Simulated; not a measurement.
An input:

Input:
```yaml
crystal:
  lattice:
    - [-1.4071500927, 1.4071500927, 1.4071500927]
    - [1.4071500927, -1.4071500927, 1.4071500927]
    - [1.4071500927, 1.4071500927, -1.4071500927]
  atoms:
    - { symbol: Cr, position: [0.0, 0.0, 0.0] }
kpoints:
  mp_grid: { grid: [20, 20, 20] }
basis: { xc_grid: 2 }
hamiltonian:
  xc: pbesol
  pseudopotentials: { paw: { folder: ./paw }, kind: paw }
scf:
  occupations: { method: gaussian, width: 0.1 }
relax:
  f_tol: 0.002
  max_steps: 60
  cell: { stress_tol: 0.03 }
output: { eigenvalues: true }
```

Task: How many symmetry operations and irreducible k-points will the run report?

Result: 48 operations, 256 of 8000 k-points.

Task: With a cutoff of 420 eV, how many plane waves at Γ?

Result: 225.

It took around 5 core-seconds (rough) on shared server cores.

Space group Im-3m (bcc (W type)). Symmetry was held in the PBEsol relaxation. The run is not spin-polarised. Textbook magnetic order: a spin-density-wave antiferromagnet.

Potentials: the earlier of the program's two PAW sets. The files were generated under PBE; for other functionals the program regenerates the frozen cores, and for LDA and PBEsol the local potential too.

The program is a plane-wave DFT code.
